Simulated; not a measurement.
## Os as a free-standing sheet: computed properties

Os:
```
CELL_PARAMETERS angstrom
      2.54032     0.00000     0.00000
     -1.27016     2.19998     0.00000
      0.00000     0.00000    26.00000
ATOMIC_POSITIONS crystal
  Os 0.00000 0.00000 0.50000
```
The run is spin-polarised; directions of the spins, atom by atom: ↑.
Free-standing layer in the xy plane with vacuum along z and no interaction between images.

Method: r²SCAN+D4 in a plane-wave PAW code. Lattice and atoms are relaxed at this level; other levels are named.

Structure:

```yaml
In-plane lattice: a = 2.540 Å
distance_between_the_outermost_nuclei: 0.00 Å
```

Electronic structure:

```yaml
electronic_character: metallic
work_function: 5.94 eV
```

Magnetism:

```yaml
magnetic_order: ferromagnetic
net_moment: 0.67 μB per atom
```

Space group P6/mmm (flat triangular-type). The layer was typed in or built on a layer type; whether it exists free-standing was not checked. It is flat by the symmetry kept. Symmetry was held in the r²SCAN+D4 relaxation; its stability against distortions is not shown here. Magnetic state: ferromagnetic, chosen from 2 collinear starts compared on coarse meshes (ties went to the first, and starts can fall back to one state), not a proven ground state. Other orbital occupations within this spin state were not tried. The pairwise dispersion correction was not fitted to metals. Scalar-relativistic: spin–orbit coupling is off unless named, which matters more the heavier the elements.

Potentials: the later of the program's two PAW sets.
